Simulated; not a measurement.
Here is the system:

Mn3SnN:
```xyz
5
Lattice="3.8164 0.0000 0.0000 0.0000 3.8164 0.0000 0.0000 0.0000 3.8164" Properties=species:S:1:pos:R:3 pbc="T T T"
Mn     0.0000     1.9082     1.9082
Mn     1.9082     0.0000     1.9082
Mn     1.9082     1.9082     0.0000
Sn     0.0000     0.0000     0.0000
N      1.9082     1.9082     1.9082
```
The run is spin-polarised.

This is the PBEsol-relaxed structure.

Problem. All from PBEsol (plane waves, PAW), unless another level is named. Give the magnetic order that came out lowest among the collinear ones tried.

Solution. ferromagnetic.

Space group Pm-3m (anti-perovskite). The first step of the workflow began from a Materials Project structure, measured or hypothetical; the Crystallography Open Database files this formula in space group No. 221, but the cells were not matched. Its standing as an ambient phase is unchecked. The cell was relaxed with PBEsol under the symmetry of its start; whether a distortion lowers the energy is not shown. The final state is ferromagnetic, chosen from 4 collinear starts compared on coarse meshes (ties went to the first, and starts can fall back to one state), not a proven ground state. All four were compared at the same lattice constant. Non-collinear orders were not tried; the real compound is a non-collinear antiferromagnet. No Hubbard U is applied. Spin–orbit coupling is left out wherever it is not named.

Potentials: the later of the program's two PAW sets.
